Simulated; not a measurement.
WN in space group P-6m2 (No. 187; W on 1a, N on 1f), the unnamed program at the r²SCAN level (PAW), all energies at zero smearing, with the estimated change up to a 700 eV cutoff added, with one set of potentials and settings (totals compare only within such a set). Cell of 2 atoms (1 W, 1 N): -10782.431 eV.

| element | reference phase | E (eV/atom) |
|---|---|---|
| W | Im-3m, 1 atoms in the cell | -10397.2967 |
| N | Pa-3, 8 atoms in the cell | -384.8315 |

Formation energy per atom, worked out: (-10782.431 − 1×(-10397.2967) − 1×(-384.8315))/2 = -0.151 eV/atom (-15 kJ per mol of atoms), at 0 K, without zero-point energy or fitted corrections.

A made-up cell: these elements were put on the sites of a structure type; the Crystallography Open Database files this formula in space group No. 187, but the cells were not matched. Whether it is the stable phase at ambient conditions was not checked. The cell was relaxed with r²SCAN under the symmetry of its start; whether a distortion lowers the energy is not shown. The run is not spin-polarised. The references are the lowest solids computed at this level, not always the standard phases (solids in place of the gases). Spin–orbit coupling is left out wherever it is not named.

Potentials: the later of the program's two PAW sets.
